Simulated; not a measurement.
In2O3:
```
In2O3
1.0
    2.75636     1.59138     4.84469
   -2.75636     1.59138     4.84469
    0.00000    -3.18277     4.84469
In O
4 6
Cartesian
  0.00000   0.00000   2.07190
  0.00000   0.00000  12.46217
  0.00000   0.00000   5.19513
  0.00000   0.00000   9.33894
  0.81533  -1.77058   8.47821
 -0.81533   1.77058   6.05586
  1.12571   1.59138   8.47821
 -1.12571  -1.59138   6.05586
 -1.94103   0.17920   8.47821
  1.94103  -0.17920   6.05586
```

x, y and z are the axes in which the lattice vectors are written.

Q: Give the high-frequency dielectric tensor and the Born effective charge tensors of the independent atoms from DFPT, DFT-PBEsol with PAW potentials.

A: 
ε∞:
```
5.24  0.00  0.00
0.00  5.24  0.00
0.00  0.00  4.98
```
Z* of atom 1 (In), rows: field, columns: displacement, in e:
```
 3.39  -0.02   0.00
 0.02   3.39   0.00
 0.00   0.00   3.28
```
Z* of atom 5 (O), rows: field, columns: displacement, in e:
```
-2.20  -0.11   0.36
-0.11  -2.32  -0.21
 0.49  -0.28  -2.18
```

Space group R-3c (corundum). The workflow started from a Materials Project entry (that database holds measured and hypothetical structures alike); the Crystallography Open Database files this formula in space group No. 167, but the cells were not matched. It is not the phase usual at ambient conditions (space group No. 206). The cell was relaxed with PBEsol under the symmetry of its start; whether a distortion lowers the energy is not shown. Scalar-relativistic: spin–orbit coupling is off unless named, which matters more the heavier the elements.

Potentials: the earlier of the program's two PAW sets. The files were generated under PBE; for other functionals the program regenerates the frozen cores, and for LDA and PBEsol the local potential too.
